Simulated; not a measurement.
Si2MoN4 (P6_3/mmc), relaxed with PBE+D3(BJ) (plane waves, PAW): a = 2.892 Å, b = 2.892 Å, c = 20.666 Å, α = 90.00°, β = 90.00°, γ = 120.00°.

| Quantity | Result |
|---|---|
| gap (eV) | 1.72 |
| ΔH_f (eV/atom) | -0.97 |

Question: The same phase is relaxed and computed with r²SCAN+D4 in the same code. What are the cell and these values now?

Answer: a = b = 2.8871 Å, c = 20.8281 Å, α = β = 90.00°, γ = 120.00°.

- gap (eV) = 1.84
- ΔH_f (eV/atom) = -1.13

Typed or built starts, not in the databases checked: Si2MoN4, P6_3/mmc (Mo on 2c, N on 4f, Si on 4f, N on 4e). Began spin-polarised and lost the moments: Si2MoN4, P6_3/mmc (Mo on 2c, N on 4f, Si on 4f, N on 4e) with PBE+D3(BJ); Si2MoN4, P6_3/mmc (Mo on 2c, N on 4f, Si on 4f, N on 4e) with r²SCAN+D4. All cells were relaxed under the symmetry of their starts (and spin orders); stability against distortions was not tested throughout. Scalar-relativistic: spin–orbit coupling is off unless named, which matters more the heavier the elements.

Potentials: the earlier of the program's two PAW sets.

The program is a plane-wave DFT code.

Formation energies count from the lowest solids of the elements computed at the same level, not from gases.
